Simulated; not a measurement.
**Relaxing a structure of ScF$_{3}$**

The start is a relaxed ScF3 cell displaced along its unstable phonon at q = (½, ½, 0) of its primitive reciprocal cell (17i cm⁻¹), largest move 0.15 Å. The structure is fully relaxed (lattice and positions, P = 0) with PBEsol (plane waves to 420 eV, PAW, scalar-relativistic). The first steps use a coarse 8×8×8 k-mesh.

Input geometry:
```
CELL_PARAMETERS angstrom
     -3.92980     3.92980     9.94212
      0.00000     0.00000     9.94212
      1.96490     1.96490    -4.97106
ATOMIC_POSITIONS crystal
  F  0.75000 0.54786 0.50000
  F  0.25000 0.56470 0.50000
  F  0.00000 0.30801 0.05398
  F  0.50000 0.25403 0.94602
  F  0.25000 0.04786 0.50000
  F  0.75000 0.06470 0.50000
  Sc 0.00000 0.10177 0.00864
  Sc 0.50000 0.09313 0.99136
```

**Question.** Which atoms feel the largest initial force, and how large is it?

**Answer.** 0.10 eV/Å, on F3, F4 (atoms numbered as listed).

**Question.** How much energy is released per atom?

**Answer.** 0.072 eV/atom.

**Question.** How do the shortest distances between atoms change?

**Answer.** The closest pairs of elements (up to four, under 3.6 Å), start → end: F–Sc 1.83 → 1.99 Å; F–F 2.78 → 2.41 Å.

Final values are on a 9×9×6 k-mesh of the relaxed cell. No spin polarisation in the result.

The run could not lose the symmetry of its start: the end is stationary, and may be a saddle point rather than a minimum.

The relaxed structure here is a generated cell of ScF3: the first start was made by placing the elements on the sites of a structure type, and the end was not matched to a known phase here, so it may be hypothetical.
